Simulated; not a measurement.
A starting guess for Ta₂O₅:

```xyz
14
Lattice="6.2500 0.0000 0.0000 0.0000 7.4040 0.0000 0.0000 0.0000 3.8300" Properties=species:S:1:pos:R:3 pbc="T T T"
Ta     1.3834     4.5511     0.0000
Ta     4.5084     6.5549     0.0000
Ta     4.8666     2.8529     0.0000
Ta     1.7416     0.8491     0.0000
O      1.3834     4.5511     1.9150
O      4.5084     6.5549     1.9150
O      4.8666     2.8529     1.9150
O      1.7416     0.8491     1.9150
O      3.1250     3.7020     0.0000
O      0.0000     0.0000     0.0000
O      2.5086     6.3403     0.0000
O      5.6336     4.7657     0.0000
O      3.7414     1.0637     0.0000
O      0.6164     2.6383     0.0000
```

Problem. What pressure and largest force component does plane-wave PAW r²SCAN find here?

Solution. -0.8 GPa and 1.44 eV/Å.

Problem. Cell and atoms are relaxed under the start's symmetry. What changes?

Solution. The volume shrinks by 2.8 % and the energy changes by -59 meV/atom; space group Pbam. Structure at the end of this first relaxation, on a coarse k-mesh:
```xyz
14
Lattice="6.2093 0.0000 0.0000 0.0000 7.3250 0.0000 0.0000 0.0000 3.7888" Properties=species:S:1:pos:R:3 pbc="T T T"
Ta     1.3937     4.5350     0.0000
Ta     4.4983     6.4525     0.0000
Ta     4.8156     2.7900     0.0000
Ta     1.7110     0.8725     0.0000
O      1.2334     4.8076     1.8944
O      4.3381     6.1799     1.8944
O      4.9759     2.5174     1.8944
O      1.8712     1.1451     1.8944
O      3.1047     3.6625     0.0000
O      0.0000     0.0000     0.0000
O      2.4192     6.2984     0.0000
O      5.5238     4.6891     0.0000
O      3.7901     1.0266     0.0000
O      0.6855     2.6359     0.0000
```

The start of the workflow was typed in or built on a structure type; the Crystallography Open Database copy checked does not list it. COD files the formula under space group No. 49, so this cell is another polymorph or a model. Its standing as an ambient phase is unchecked. The cell was relaxed with r²SCAN under the symmetry of its start; whether a distortion lowers the energy is not shown. No spin polarisation was allowed. Scalar-relativistic: spin–orbit coupling is off unless named, which matters more the heavier the elements.

Potentials: the earlier of the program's two PAW sets. The files were generated under PBE; for other functionals the program regenerates the frozen cores, and for LDA and PBEsol the local potential too.
